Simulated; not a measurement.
## Data sheet: VCo (DFT)

VCo:
```
CELL_PARAMETERS angstrom
      2.88841     0.00000     0.00000
      0.00000     2.88841     0.00000
      0.00000     0.00000     2.88841
ATOMIC_POSITIONS crystal
  V  0.00000 0.00000 0.00000
  Co 0.50000 0.50000 0.50000
```
The run is spin-polarised; directions of the spins, atom by atom: ↑ ↑.

Space group Pm-3m (No. 221), CsCl type; conventional cell a = b = c = 2.888 Å, α = β = γ = 90.00°.

Method: plane-wave PAW r²SCAN. Structure relaxed to zero pressure with the same functional. Other levels are named where they apply.

### Cell and energy

| Quantity | Value |
|---|---|
| Volume per atom | 12.05 Å³ |
| Density | 7.57 g/cm³ |
| Formation energy from the elements (no fitted shifts) | -0.15 eV/atom |

### Electronic structure

| Property | Result |
|---|---|
| Electronic character | metallic (no gap) |
| Density of states at the Fermi level | 0.37 states/eV per atom (mean over ±0.08 eV) |

### Magnetism

| Item | Value |
|---|---|
| Magnetic order | ferromagnetic |
| Net moment | 0.98 μB per atom |

The first step of the workflow began from a Materials Project structure, measured or hypothetical; the Crystallography Open Database copy checked does not list it. Its standing as an ambient phase is unchecked. The r²SCAN relaxation kept the symmetry of its start; its stability against distortions is not shown here. Magnetic state: ferromagnetic, chosen from 5 collinear starts compared on coarse meshes (ties went to the first, and starts can fall back to one state), not a proven ground state. Other orbital occupations within this spin state were not tried. For itinerant 3d metals, meta-GGAs of the SCAN family and hybrids are commonly reported to give too large moments. The references are the lowest solids computed at this level, not always the standard phases.

Potentials: the later of the program's two PAW sets.
